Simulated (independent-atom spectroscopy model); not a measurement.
## X-ray reflectivity of HfO₂ / GaAs / Si

Simulated: specular X-ray reflectivity by Parratt recursion with Névot-Croce roughness and Henke factors; no beam divergence or background; θ is the grazing angle of incidence, not 2θ. Photon energy 10000 eV; layers from the top.

```
layer  density (g/cm³)  thickness (nm)  roughness of its top (nm)
 HfO₂             9.38            27.8                       0.77
 GaAs             4.72            3.64                       0.85
   Si             2.33       substrate                       0.41
```

(θ (°), log₁₀ R): (0.080, -0.03), (0.110, -0.04), (0.140, -0.06), (0.170, -0.07), (0.200, -0.10), (0.230, -0.12), (0.260, -0.17), (0.290, -0.27), (0.320, -0.57), (0.350, -0.89), (0.380, -1.22), (0.410, -1.52), (0.440, -1.54), (0.470, -1.83), (0.500, -2.10), (0.530, -2.09), (0.560, -2.17), (0.590, -2.49), (0.620, -2.70), (0.650, -2.54), (0.680, -2.63), (0.710, -3.12), (0.740, -3.18), (0.770, -2.88), (0.800, -3.06), (0.830, -3.82), (0.860, -3.47), (0.890, -3.21), (0.920, -3.54), (0.950, -4.50), (0.980, -3.73), (1.010, -3.59), (1.040, -4.07), (1.070, -4.82), (1.100, -4.04), (1.130, -4.04), (1.160, -4.67), (1.190, -4.92), (1.220, -4.41), (1.250, -4.57), (1.280, -5.31), (1.310, -5.04), (1.340, -4.85), (1.370, -5.24), (1.400, -5.64), (1.430, -5.21), (1.460, -5.34), (1.490, -6.18), (1.520, -5.68), (1.550, -5.43)

The reflectivity stays below one half from 0.32° on. Away from its ends the grid shows 9 minima deeper than 0.02 in log₁₀ R, and log₁₀ R is -5.4 at 1.55°. Above the critical angle this step would barely resolve the fastest fringes.
